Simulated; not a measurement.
# SiO2: computed property card

SiO2:
```yaml
crystal:
  lattice:
    - [0.00000, 3.68910, 3.68910]
    - [3.68910, 0.00000, 3.68910]
    - [3.68910, 3.68910, 0.00000]
  atoms:
    - { symbol: Si, position: [0.75000, 0.75000, 0.75000] }
    - { symbol: Si, position: [0.50000, 0.50000, 0.50000] }
    - { symbol: O, position: [0.62500, 0.62500, 0.12500] }
    - { symbol: O, position: [0.62500, 0.12500, 0.62500] }
    - { symbol: O, position: [0.62500, 0.62500, 0.62500] }
    - { symbol: O, position: [0.12500, 0.62500, 0.62500] }
```

Space group Fd-3m (No. 227); conventional cell a = 7.3782 Å, b = 7.3782 Å, c = 7.3782 Å, α = 90.00°, β = 90.00°, γ = 90.00°.

Method: DFT-LDA with PAW potentials. Geometry: relaxed at this level of theory. Other levels are named where they apply.

### Cell and energy

```yaml
volume_per_atom: 16.74 Å³
density: 1.99 g/cm³
Formation energy from the elements (no fitted shifts): -2.90 eV/atom
```

### Electronic structure

```yaml
band_gap: 5.33 eV (smallest direct gap 5.33 eV)
valence_band_maximum: at L
conduction_band_minimum: at Γ
electron_effective_mass: 0.61 mₑ (isotropic)
```

### Mechanics

```yaml
Bulk modulus (Birch–Murnaghan fit): 1560 kbar
Pressure derivative B′: 4.0
Elastic constants (relaxed ions, GPa): C11 = 195, C12 = 136, C44 = 82.0
mechanical_stability: stable (all eigenvalues of C positive)
hill_bulk_and_shear_moduli: 156 and 54.3 GPa
Young's modulus: 146 GPa
Poisson's ratio: 0.34
debye_temperature_from_the_elastic_constants: 683 K
```

### Dielectric response

```yaml
Electronic dielectric constant ε∞ (DFPT): 2.09
Born charges (a third of the trace): Si +3.47, O -1.74 e
```

### Phonons

```yaml
Highest zone-centre frequency (without LO–TO term): 149.5 meV
zone_centre_stability: unstable, softest mode 81i cm⁻¹
dynamical_stability_on_the_path: unstable, down to 81i cm⁻¹
```

This is a known high-temperature phase of the composition, computed here at zero pressure and temperature. Symmetry was held in the LDA relaxation. The references are the lowest solids computed at this level, not always the standard phases (solids in place of the gases).

Potentials: the later of the program's two PAW sets.
